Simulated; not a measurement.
A geometry of SnO₂ away from equilibrium: the start of the relaxation of a relaxed SnO2 cell shaken by Gaussian noise of σ = 0.08 Å a coordinate. The numbers are results of PBEsol (plane waves to 420 eV, PAW, scalar-relativistic), not measurements. Γ-centred k-mesh 4×4×4 on the run's cell (coarser than for final values), Fermi–Dirac smearing 0.05 eV.

```xyz
12
Lattice="5.1115 0.0000 0.0000 0.0000 5.1115 0.0000 0.0000 0.0000 5.1115" Properties=species:S:1:pos:R:3 pbc="T T T"
Sn    -0.0702    -0.1287     0.0368
Sn     2.5736     2.5872    -0.0245
Sn     0.0662     2.5604     2.6407
Sn     2.4178     0.0138     2.5903
O      1.7552     1.8821     1.6852
O      4.2234     0.9607     3.4186
O      3.3572     4.4455     0.9995
O      0.9359     3.3931     4.3494
O      3.4644     3.2288     3.3534
O      0.8350     4.3096     1.7696
O      1.7050     0.8088     4.3252
O      4.3265     1.6555     0.6867
```

Problem. Give the Cartesian forces on all atoms (eV/Å).

Solution. 
```csv
atom,Fx,Fy,Fz
Sn1,0.23,2.20,-0.86
Sn2,2.01,-1.35,1.06
Sn3,0.17,-1.17,-1.69
Sn4,2.16,1.50,1.27
O5,-0.08,-1.26,1.22
O6,-0.11,-2.63,-0.03
O7,-0.05,-2.47,-2.10
O8,-1.11,0.49,-0.98
O9,-1.63,2.87,0.79
O10,-1.23,-0.30,-0.08
O11,-0.35,-0.03,-0.19
O12,-0.01,2.14,1.59
```

Problem. What is the pressure?

Solution. +4.3 GPa, compression positive.

Problem. How far above the relaxed end point is this geometry?

Solution. 0.14 eV/atom; the path ends in Pa-3 (No. 205).

No spin polarisation in the result.

The first start was generated by placing the elements on the sites of a structure type. Materials Project lists a structure of SnO2 in the same space group, Pa-3 (No. 205); the sites were not compared with it, nor with measured phases. Known forms of SnO2 include space group No. 136.
